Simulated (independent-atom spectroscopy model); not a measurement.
Simulated ion backscattering from a thin film (Rutherford cross sections with L'Ecuyer screening, mean atomic weights, no energy loss or resonances); ideal resolution, and atoms about as light as the ion give no peak. Conditions: 0.1 MeV ¹H ions, scattering angle 170°.

**Question.** Which composition gives this spectrum?

```
energy (keV)  relative intensity
        86.7                44.9
        91.5               100.0
```

In this model the signal per atom, relative to the largest, is 0.449 for the peak at 86.7, 1.00 for the peak at 91.5.

A. ScSi
B. Sc₅Si₃
C. ScSi₂
D. Sc₂Si

**Answer.** A. Assignments: 86.7 Si, 91.5 Sc. Intensity over signal per atom gives Si 44.9/0.449 ≈ 100, Sc 100.0/1.00 ≈ 100, in the ratio 1 : 1.
